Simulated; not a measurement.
Zr3N4 in space group I-43d (No. 220; N on 16c, Zr on 12a) at seven volumes, r²SCAN (plane waves, PAW), atoms relaxed at each in a fixed cubic cell. One row is withheld.

```csv
V (Å³/atom),P (GPa),gap on the k-mesh (eV)
10.112,26.31,1.19
10.446,15.57,1.10
10.779,6.82,1.02
11.112,0.01,1.01
11.446,-4.77,1.09
11.779,?,?
12.113,-10.87,1.43
```

Task: Fit the shown pressures and predict the withheld one.

Result: P = (3/2)B₀(x^(7/2) − x^(5/2))[1 + (3/4)(B′ − 4)(x − 1)] with x = (V₀/V)^(2/3). Least squares on the six rows gives V₀ = 11.125 Å³/atom, B₀ = 187 GPa, B′ = 8.51. At V = 11.779, x = 0.9626 and P = -8.32 GPa. The run itself gave -8.46 GPa.

Task: Do the same for the gap.

Result: A parabola in y = ln(V/V₀) gives E_g = 1.03 + (1.6)y + (36)y² eV; at y = 0.0571 that is 1.23 eV. The run gave 1.24 eV.

The cell was relaxed with r²SCAN under the symmetry of its start; of distortions, only those at the zone centre were tested. No spin polarisation was allowed. Scalar-relativistic: spin–orbit coupling is off unless named, which matters more the heavier the elements.

Potentials: the later of the program's two PAW sets.
